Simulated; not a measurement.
A starting guess for Nb$_{2}$SiB$_{2}$:

```xyz
5
Lattice="2.9435 0.0000 0.0000 -1.4717 2.5491 0.0000 0.0000 0.0000 7.5859" Properties=species:S:1:pos:R:3 pbc="T T T"
Nb     0.0000     1.6994     5.3056
Nb     0.0000     1.6994     2.2803
Si     0.0000     0.0000     0.0000
B      0.0000     0.0000     3.7929
B      1.4717     0.8497     3.7929
```

Problem. What pressure and largest force component does r²SCAN in a plane-wave PAW code find here?

Solution. 25.5 GPa and 3.81 eV/Å.

Problem. Cell and atoms are relaxed under the start's symmetry. What changes?

Solution. The volume grows by 5.9 % and the energy changes by -272 meV/atom; space group P-6m2. Structure at the end of this first relaxation, on a coarse k-mesh:
```xyz
5
Lattice="3.1613 0.0000 0.0000 -1.5806 2.7377 0.0000 0.0000 0.0000 6.9618" Properties=species:S:1:pos:R:3 pbc="T T T"
Nb     0.0000     1.8252     5.0647
Nb     0.0000     1.8252     1.8970
Si     0.0000     0.0000     0.0000
B      0.0000     0.0000     3.4809
B      1.5806     0.9126     3.4809
```

The start of the workflow was typed in or built on a structure type; neither database checked (COD, Materials Project) lists it. Its standing as an ambient phase is unchecked. Symmetry was held in the r²SCAN relaxation; whether a distortion lowers the energy is not shown. No spin polarisation was allowed.

Potentials: the earlier of the program's two PAW sets. The files were generated under PBE; for other functionals the program regenerates the frozen cores, and for LDA and PBEsol the local potential too.
